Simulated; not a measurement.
# Calculated with an electronic-structure code: Li$_{3}$Cr, settings compared

Input:

```yaml
crystal:
  lattice:
    - [0.0, 6.10072665, 6.10072665]
    - [3.05036333, 0.0, 3.05036333]
    - [3.05036333, 3.05036333, 0.0]
  atoms:
    - { symbol: Li, position: [0.25, 0.5, 0.5] }
    - { symbol: Li, position: [0.75, 0.5, 0.5] }
    - { symbol: Cr, position: [0.0, 0.0, 0.0], spin: 3.7 }
    - { symbol: Cr, position: [0.5, 0.0, 0.0], spin: -3.7 }
    - { symbol: Li, position: [0.125, 0.25, 0.25] }
    - { symbol: Li, position: [0.625, 0.25, 0.25] }
    - { symbol: Li, position: [0.375, 0.75, 0.75] }
    - { symbol: Li, position: [0.875, 0.75, 0.75] }
kpoints:
  mp_grid: { grid: [3, 6, 6], shift: [0, 0, 0] }
magnetization:
  spin_polarized: true
scf:
  occupations: { method: fermi_dirac }
hamiltonian:
  pseudopotentials: { kind: paw }
  xc: pbe
basis:
  ecutwfc: 420
output:
  forces: true
  stress: true
  eigenvalues: true
relax:
  max_steps: 40
  cell: {}
```

Run with:

```bash
dft run input.yaml --threads 1 --pin off --max-ram 2560MiB --backend cpu --events-out ev --progress --plain --runs-dir out
```

Origin of the cell: a known structure type with other elements, at an estimated volume, so it need not be a known compound.

The smearing width isn't typed, so it takes its default of 0.1 eV.

Output of this run (shortened):

```
SCF iter   1: F=—  HF=-7981.199101 eV  Δρ=5.53e-2  dr2=1.87e1  dr2_m=2.11e-1  M=0.000 μB ∫|m|=7.742 μB
SCF iter   2: F=—  HF=-7980.214642 eV  Δρ=2.27e-2  dr2=3.84e0  dr2_m=9.27e-2  M=0.000 μB ∫|m|=8.143 μB  defer=22
SCF iter   3: F=—  HF=-7979.683558 eV  Δρ=1.82e-2  dr2=4.84e-1  dr2_m=2.49e-1  M=0.000 μB ∫|m|=8.534 μB  defer=18
SCF iter   4: F=—  HF=-7979.725141 eV  Δρ=8.19e-3  dr2=1.29e-1  dr2_m=4.17e-2  M=0.000 μB ∫|m|=9.097 μB  defer=15
SCF iter   5: F=—  HF=-7979.803935 eV  Δρ=2.47e-3  dr2=5.52e-3  dr2_m=5.19e-3  M=0.000 μB ∫|m|=9.243 μB  defer=15
SCF iter   6: F=—  HF=-7979.803946 eV  Δρ=2.48e-3  dr2=1.49e-2  dr2_m=2.35e-3  M=0.000 μB ∫|m|=9.215 μB  defer=17
SCF iter   7: F=—  HF=-7979.802353 eV  Δρ=2.87e-4  dr2=1.21e-5  dr2_m=8.30e-5  M=0.000 μB ∫|m|=9.248 μB  defer=15
SCF iter   8: F=—  HF=-7979.802412 eV  Δρ=7.19e-5  dr2=2.73e-6  dr2_m=4.16e-6  M=0.000 μB ∫|m|=9.258 μB  defer=15
SCF iter   9: F=—  HF=-7979.802412 eV  Δρ=7.69e-5  dr2=1.19e-5  dr2_m=3.01e-6  M=0.000 μB ∫|m|=9.260 μB  defer=15
SCF iter  10: F=—  HF=-7979.802413 eV  Δρ=5.63e-6  dr2=4.72e-8  dr2_m=2.53e-8  M=0.000 μB ∫|m|=9.260 μB  defer=15
SCF iter  11: F=-7979.802413 eV  HF=-7979.802413 eV  Δρ=7.64e-7  dr2=3.59e-9  dr2_m=1.16e-10  M=0.000 μB ∫|m|=9.260 μB
relax step   1: F+E_penalty+E_count = -7979.802413 eV  Δ(F+E_penalty+E_count) = +0.000e0 eV  max|allowed force component| = 6.054e-3 eV/Å  Δτ_max = 0.0000 Å  P = +8.220 GPa  Ω = 113.531 Å³  ( […]
relax step   2: F+E_penalty+E_count = -7980.343647 eV  Δ(F+E_penalty+E_count) = -5.412e-1 eV  max|allowed force component| = 5.677e-3 eV/Å  Δτ_max = 0.0010 Å  P = +2.874 GPa  Ω = 129.822 Å³ […]
relax step   3: F+E_penalty+E_count = -7980.451229 eV  Δ(F+E_penalty+E_count) = -1.076e-1 eV  max|allowed force component| = 6.308e-3 eV/Å  Δτ_max = 0.0083 Å  P = +0.430 GPa  Ω = 140.669 Å³ […]
relax step   4: F+E_penalty+E_count = -7980.454077 eV  Δ(F+E_penalty+E_count) = -2.848e-3 eV  max|allowed force component| = 3.578e-3 eV/Å  Δτ_max = 0.0061 Å  P = +0.016 GPa  Ω = 142.782 Å³ […]
relax step   5: F+E_penalty+E_count = -7980.477879 eV  Δ(F+E_penalty+E_count) = -2.380e-2 eV  max|allowed force component| = 3.659e-3 eV/Å  Δτ_max = 0.0000 Å  P = +0.399 GPa  Ω = 142.782 Å³  stress off target by 4.01e-1 GPa […]
relax step   6: F+E_penalty+E_count = -7980.480786 eV  Δ(F+E_penalty+E_count) = -2.907e-3 eV  max|allowed force component| = 3.930e-3 eV/Å  Δτ_max = 0.0049 Å  P = +0.065 GPa  Ω = 144.939 Å³ […]
relax step   7: F+E_penalty+E_count = -7980.480863 eV  Δ(F+E_penalty+E_count) = -7.714e-5 eV  max|allowed force component| = 1.252e-3 eV/Å  Δτ_max = 0.0033 Å  P = -0.002 GPa  Ω = 145.388 Å³ […]
relax step   8: F+E_penalty+E_count = -7980.481064 eV  Δ(F+E_penalty+E_count) = -2.010e-4 eV  max|allowed force component| = 1.254e-3 eV/Å  Δτ_max = 0.0000 Å  P = -0.004 GPa  Ω = 145.388 Å³  stress off target by 4.57e-3 GPa […]
SCF 8 converged in 8 iterations: F = -7980.481064 eV  dr2 = 5.45e-12
basis re-selected at this cell: Δ(F+E_penalty+E_count) = -2.010e-4 eV, ΔP = -0.001 GPa vs the last step (what re-selecting the basis moved, of the pressure what is left beyond the Pulay corre […]
SCF converged after 8 iterations
Magnetization: 0.0000 μB (23.0000 up, 23.0000 down)
Absolute magnetization: 9.8167 μB (∫|ρ↑−ρ↓|, with the PAW one-centre terms)
Spin contamination: 4.7959 ħ² per cell (⟨S²⟩ above its minimum at these occupations)
Per-site moments (μB) at R_I (Å): [(-5.165e-17, 1.182047), (4.402e-17, 1.182047), (4.040264, 1.182907), (-4.040264, 1.182907), (0.009477, 1.182047), (-0.009477, 1.182047), (-0.009477, 1.182047), (0.009477, 1.182047)]
Free energy (F): -7980.481064 eV
Harris-Foulkes:  -7980.481064 eV  (|F-HF|=7.28e-12)
Internal energy: -7980.342683 eV  (E = F + TS)
E sigma→0 (E₀):  -7980.411874 eV
Entropy (-TS):   -0.138382 eV (-17.298 meV/atom)
Fermi energy:    3.793686 eV
--- Per-component energies (eV) ---
  E_band       = -1189.773697
  E_kinetic    = 810.579377
  E_local      = -5191.263394  (includes V_loc(G=0)·N_el)
  E_nonlocal   = -24.822592
  E_hartree    = 2108.364853
  E_xc         = -334.567329
  E_vxc        = -426.906192  (∫ρ·V_xc dr)
  E_paw        = -2529.193724  (= ΣΔE_a)
  E_vpaw       = -574.091459  (= ΣTr[D̂ρ^β])
  E_aug_tail   = 0.001028  (compensation charges beyond the density's cutoff)
  E_ewald      = -2819.440902
  E_smearing   = -0.138382  (= −TS)
  Σ components = -7980.481064   (vs F -7980.481064, Δ=0.00e0)
--- Forces (eV/Å), atoms counted from 1 ---
  atom   1  Li     0.000000    -0.000000    -0.000000
  atom   2  Li    -0.000000     0.000000     0.000000
  atom   3  Cr    -0.000000    -0.000000     0.000000
  atom   4  Cr    -0.000000     0.000000     0.000000
  atom   5  Li    -0.001254     0.001254     0.001254
  atom   6  Li    -0.001254     0.001254     0.001254
  atom   7  Li     0.001254    -0.001254    -0.001254
  atom   8  Li     0.001254    -0.001254    -0.001254
  max |Σ_I F_I| component: 2.17e-19 eV/Å
--- Stress (GPa, compression-positive) ---
       -0.003534       0.000516       0.000516
        0.000516      -0.003534      -0.000516
        0.000516      -0.000516      -0.003534
  P = ⅓ Tr σ = -0.0035 GPa (-0.035 kbar)
--- Relaxed structure (6 steps of the walk, 6 accepted, 2 SCFs on fresh bases) ---
  F+E_penalty+E_count = -7980.481064 eV   max|allowed force component| = 1.254e-3 eV/Å   (the final SCF, on the basis selected at the relaxed cell)
  cell:  # Å, volume = 145.3881 Å³
    - [-0.014604, 6.632317, 6.632317]
    - [3.308856, 1.355e-9, 3.308856]
    - [3.308856, 3.308856, 1.355e-9]
  atoms:
    - { symbol: Li, position: [0.250000, 0.500000, 0.5] }
    - { symbol: Li, position: [0.75, 0.500000, 0.5] }
    - { symbol: Cr, position: [0.0, 0.0, 0.0] }
    - { symbol: Cr, position: [0.5, 0.0, 0.0] }
    - { symbol: Li, position: [0.125407, 0.249729, 0.249729] }
    - { symbol: Li, position: [0.625407, 0.249729, 0.249729] }
    - { symbol: Li, position: [0.374593, 0.750271, 0.750271] }
    - { symbol: Li, position: [0.874593, 0.750271, 0.750271] }
```

The same input was run again with these changes:

1. `hamiltonian.hubbard` default → { sites: [{ species: Cr, l: d, u_eff: 4.0 }], double_counting: fll }
2. `scf.algorithm` default → direct_min; `crystal.symmetry` default → { detect: false }
3. `hamiltonian.hubbard` default → { sites: [{ species: Cr, l: d, u_eff: 5.0 }], double_counting: fll }; `basis.ecutwfc` 420 → "44.1 Ry"
4. `basis.ecutwfc` 420 → "600 eV"; `hamiltonian.dispersion` default → d3bj; `kpoints.mp_grid.grid` [3, 6, 6] → [2, 3, 3]

```csv
run,end,SCF iterations,volume (Å³/atom),max force component (eV/Å),gap on mesh (eV),moment (μB),ΔE(σ→0) (meV/atom)
base,converged,67,18.17,0.001,none,0.00,0
1,converged,81,19.34,0.000,none,0.00,–
2,cut by time,41,–,–,–,–,–
3,converged,60,19.49,0.001,none,0.00,–
4,converged,45,16.64,0.006,none,0.00,–
```

Energies are compared only where functional, datasets, charge and starting cell are the same.

Not properties of the system: run 4 (too coarse or loose: `kpoints.mp_grid.grid` = [2, 3, 3]).

Caveats of the base run: one start, so the magnetic state may not be the lowest; the relaxation held the start's symmetry, so the end may be a saddle point.

Run 1: the end state was compared with a single point and may differ.
Run 3: the end state was compared with a single point and may differ.
Run 4: the k mesh is coarse if the cell is a metal; the k mesh keeps only part of the crystal's symmetry; the relaxed geometry lies near a switch of the dispersion coefficients.

The base run ran for 57 s on 1 thread of Arm Neoverse V2, with other jobs on the host, peak memory 0.48 GiB, from the program's own first density.
